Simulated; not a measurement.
Mg (hcp (Mg type), P6_3/mmc) at seven volumes, PBEsol in a plane-wave PAW code, shape and atoms relaxed at each. One row is withheld.

```tsv
V (Å³/atom)	P (GPa)
20.470	4.24
21.145	2.61
21.820	1.20
22.495	0.00
23.170	?
23.845	-1.94
24.519	-2.70
```

Q: Fit the shown pressures and predict the withheld one.

A: Third-order Birch–Murnaghan: P = (3/2)B₀(x^(7/2) − x^(5/2))[1 + (3/4)(B′ − 4)(x − 1)] with x = (V₀/V)^(2/3). Least squares on the six rows gives V₀ = 22.493 Å³/atom, B₀ = 37.26 GPa, B′ = 4.01. At V = 23.170, x = 0.9804 and P = -1.04 GPa. The run itself gave -1.04 GPa.

The PBEsol relaxation kept the symmetry of its start.

Potentials: the earlier of the program's two PAW sets. The files were generated under PBE; for other functionals the program regenerates the frozen cores, and for LDA and PBEsol the local potential too.
